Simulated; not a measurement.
**RaTe in the zincblende structure**

Level of theory: DFT, r²SCAN, scalar-relativistic, no spin polarisation; plane waves to 600 eV with PAW datasets, Γ-centred 6×6×6 mesh, 0.05 eV Gaussian smearing. The datasets are the program's generated set soft_2.

```
CELL_PARAMETERS angstrom
0.00000 4.01838 4.01838
4.01838 0.00000 4.01838
4.01838 4.01838 0.00000
ATOMIC_POSITIONS crystal
Ra 0.00000 0.00000 0.00000
Te 0.25000 0.25000 0.25000
```

This is a trial structure: the heavier alkaline earths' oxides and chalcogenides take the rock-salt structure.

The cell above was scaled in volume, its shape and atoms being fixed by the lattice's symmetry. Energies are counted from the cell above.

The cell is relaxed to zero pressure at this level.

| V (Å³/atom) | ΔE (meV/atom) | P from the stress (GPa) |
| --- | --- | --- |
| 62.291 | 6.32 | 0.81 |
| 63.589 | 1.53 | 0.38 |
| 64.886 | 0.00 | 0.00 |
| 66.184 | 1.42 | -0.35 |
| 67.482 | 5.51 | -0.66 |
| 69.428 | 16.06 | -1.07 |

Do the energies and the pressures agree? Compare −ΔE/ΔV between neighbouring points (1 meV/Å³ = 0.1602 GPa) with the mean of their pressures.

```json
{"interval (Å³/atom)": "62.29 to 63.59", "−ΔE/ΔV (GPa)": "0.6", "mean P (GPa)": "0.6"}
{"interval (Å³/atom)": "63.59 to 64.89", "−ΔE/ΔV (GPa)": "0.2", "mean P (GPa)": "0.2"}
{"interval (Å³/atom)": "64.89 to 66.18", "−ΔE/ΔV (GPa)": "-0.2", "mean P (GPa)": "-0.2"}
{"interval (Å³/atom)": "66.18 to 67.48", "−ΔE/ΔV (GPa)": "-0.5", "mean P (GPa)": "-0.5"}
{"interval (Å³/atom)": "67.48 to 69.43", "−ΔE/ΔV (GPa)": "-0.9", "mean P (GPa)": "-0.9"}
```
They differ by 0.01 GPa at most.

What do the two routes give for V0, B0 and B0′?

A third-order Birch–Murnaghan fit of the energies: V0 = 64.89 Å³/atom, B0 = 18.2 GPa, B0′ = 4.1. A polynomial of P in ln V, with B = −dP/d ln V at P = 0: V0 = 64.89 Å³/atom, B0 = 18.2 GPa, B0′ = 4.1.

B0·V0 = 18.2 GPa × 64.89 Å³ = 7.36 eV/atom sets the scale: near the minimum ΔE ≈ ½ B0 V0 x², with x = V/V0 − 1, and a pressure of 0.18 GPa squeezes the volume by about 1 %. At the ends of the curve: x = −4.0 % predicts 5.9 meV/atom and the run gives 6.3; x = +7.0 % predicts 18.0 meV/atom and the run gives 16.1. The lopsidedness is anharmonic: atoms resist being pushed together more than being pulled apart.

These numbers lack spin–orbit coupling.

Time and hardware: 6 of the runs behind this (r2SCAN single point; inputs of 2 atoms) needed 3.3 to 18 s of wall time each (median 3.8 s), on 2 threads of AMD EPYC 9R45 (Zen 5). Launch command: `dft run input.yaml --threads 2 --pin off --max-ram 3072MiB --backend cpu --events-out ev --progress --plain --runs-dir out`. The hosts were shared, and the program was a development build.
